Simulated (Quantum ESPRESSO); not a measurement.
```xyz
6
Lattice="4.5333 0.0000 0.0000 0.0000 2.5102 2.5386 0.0000 -2.5102 2.5386" Properties=species:S:1:pos:R:3 pbc="T T T"
Li     2.2667     0.0000     2.2644
Li     2.2667     0.0000     4.8031
H      0.4510    -1.2551     3.5378
H      4.0824     1.2551     3.5378
O      1.4196    -1.2551     3.5341
O      3.1137     1.2551     3.5341
```
The cell was made here from a computed Materials Project entry: strained by +1 % along the third axis of the standard frame and by -0.5 % across it, atoms relaxed (PBE without dispersion, pw.x of a modified build of Quantum ESPRESSO, symmetry kept). The parent is LiHO in Aem2; whether this form has been observed was not checked. Stability against distortions was not tested.

A lattice sum over point charges, one formal value an element (Li +1, H +1, O -2), with no Sternheimer factor, costs far less than a self-consistent run. Taken along the main axis of each site's self-consistent tensor, it gives:

```json
[
 {"site": "H (atoms 3, 4)", "V along that axis, point charges (a.u.)": "-0.653"},
 {"site": "O (atoms 5, 6)", "V along that axis, point charges (a.u.)": "0.303"}
]
```

Question: How do the values of PBE PAW (JTH datasets; density from pw.x of Quantum ESPRESSO, gradients reconstructed from it by a script) compare?

Answer: 
```tsv
site	Vzz, PAW (a.u.)	PAW over point charges
H	0.464	-0.7
O	1.399	4.6
```
Along that axis the sign differs on H.  Cores are frozen. Against all-electron runs on small test molecules, this scheme's |Vzz| missed by −3 to +1 % on H, −2 to +6 % on O.
